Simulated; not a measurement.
The cell whose phonons are given is a generated cell of Te: the first start was made by placing the elements on the sites of a structure type, and the end was not matched to a known phase here, so it may be hypothetical. Known forms of Te include space group No. 152.

Phonons of a relaxed structure of Te by density-functional perturbation theory (low response-accuracy setting, no LO–TO term) at Γ and zone-boundary points with q components 0 or ½ of the primitive reciprocal vectors. Calculation: r2SCAN (plane waves to 500 eV, PAW, scalar-relativistic). Γ-centred k-mesh 18×18×18, Fermi–Dirac smearing 0.05 eV. The values are rounded to 5 cm⁻¹; in metals and narrow-gap cells they move by 10 % and more with mesh and smearing.

```
CELL_PARAMETERS angstrom
     -1.92399     1.92399     1.92399
      1.92399    -1.92399     1.92399
      1.92399     1.92399    -1.92399
ATOMIC_POSITIONS crystal
  Te 0.00000 0.00000 0.00000
```

Space group Im-3m (No. 229), bcc (W type).

Are there soft modes? Where, and how strong?

It is dynamically unstable: imaginary modes at H (½, ½, ½) (60i cm⁻¹).

Give the phonon wavenumbers.


```
q            wavenumbers (cm⁻¹; i marks imaginary)
-----------  -------------------------------------
Γ                                           0 (×3)
N (½, 0, 0)                            40, 65, 100
H (½, ½, ½)                               60i (×3)
```

The atoms are displaced along the most unstable mode at H (½, ½, ½) (one member of a degenerate set) (largest move 0.15 Å) and cell and atoms are relaxed. What results?

The pattern moves Te by 1.00 (largest amplitude of each element, relative to the largest of all) and lowers the symmetry to P4/nmm (No. 129) in a cell of 2 atoms. On relaxation it does not go back: it reaches P4/nmm (No. 129), 0.27 eV/atom below the parent; volume +34.3 %.

```cif
data_Te2
_chemical_formula_sum 'Te2'
_space_group_name_H-M_alt 'P4/nmm :1'
_space_group_IT_number 129
_space_group_name_Hall 'P 4ab 2ab -1ab'
_cell_length_a 4.06995
_cell_length_b 4.06995
_cell_length_c 4.62081
_cell_angle_alpha 90.000
_cell_angle_beta 90.000
_cell_angle_gamma 90.000
loop_
_space_group_symop_operation_xyz
  'x, y, z'
  '-y+1/2, x+1/2, z'
  '-x, -y, z'
  'y+1/2, -x+1/2, z'
  'x+1/2, -y+1/2, -z'
  '-y, -x, -z'
  '-x+1/2, y+1/2, -z'
  'y, x, -z'
  '-x+1/2, -y+1/2, -z'
  'y, -x, -z'
  'x+1/2, y+1/2, -z'
  '-y, x, -z'
  '-x, y, z'
  'y+1/2, x+1/2, z'
  'x, -y, z'
  '-y+1/2, -x+1/2, z'
loop_
_atom_site_label
_atom_site_type_symbol
_atom_site_symmetry_multiplicity
_atom_site_Wyckoff_symbol
_atom_site_fract_x
_atom_site_fract_y
_atom_site_fract_z
_atom_site_occupancy
Te1 Te 2 c 0.00000 0.50000 0.40251 1
```

No spin polarisation in the result.
